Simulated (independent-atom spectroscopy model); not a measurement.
Calculated for a thin film: kinematic factor at the mean atomic weight, Rutherford cross section in the laboratory frame with L'Ecuyer screening, area = atoms × cross section. Energy loss, isotope splitting and nuclear resonances are left out, resolution is ideal, and atoms about as light as the ion give no peak. Conditions: 2 MeV ⁴He ions, scattering angle 120°.

Question: Which composition gives this spectrum?

| energy (keV) | relative intensity |
| --- | --- |
| 1469 | 4.9 |
| 1721 | 100.0 |
| 1801 | 32.6 |
| 1827 | 82.1 |

In this model the signal per atom, relative to the largest, is 0.119 for the peak at 1469, 0.406 for the peak at 1721, 0.795 for the peak at 1801, 1.00 for the peak at 1827.

A. Cs₂K₂InBr₄
B. Cs₂KInBr₆
C. Cs₂K₂In₃Br₆
D. Cs₂K₂InBr₈

Answer: B. Assignments: 1469 K, 1721 Br, 1801 In, 1827 Cs. Intensity over signal per atom gives K 4.9/0.119 ≈ 41, Br 100.0/0.406 ≈ 250, In 32.6/0.795 ≈ 41, Cs 82.1/1.00 ≈ 82, in the ratio 1 : 6 : 1 : 2.
